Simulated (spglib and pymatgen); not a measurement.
# CoGe: a form to analyse

```yaml
crystal:
  lattice:
    - [5.81294, -1.85516, 0.00000]
    - [5.81294, 1.85516, 0.00000]
    - [-0.80375, 0.00000, 4.80525]
  atoms:
    - { symbol: Co, position: [0.00000, 0.00000, 0.00000] }
    - { symbol: Co, position: [0.00000, 0.00000, 0.50000] }
    - { symbol: Co, position: [0.80445, 0.80445, 0.67456] }
    - { symbol: Co, position: [0.19555, 0.19555, 0.32544] }
    - { symbol: Ge, position: [0.81633, 0.81633, 0.18170] }
    - { symbol: Ge, position: [0.18367, 0.18367, 0.81830] }
    - { symbol: Ge, position: [0.56984, 0.56984, 0.28241] }
    - { symbol: Ge, position: [0.43016, 0.43016, 0.71759] }
```

Compute the reciprocal basis b1, b2, b3 (a_i·b_j = 2π δ_ij).

rows in 1/Å:
```
 0.5404  -1.6934   0.0904
 0.5404   1.6934   0.0904
 0.0000   0.0000   1.3076
```

Zone volume 2.393 Å⁻³.

How many irreducible k-points remain of a Γ-centred 10×10×8 mesh, with time reversal?

227 of 800.

Coordinates from mp-21237 of the Materials Project (computed, not measured). Analysis: spglib and pymatgen, 0.01 Å.
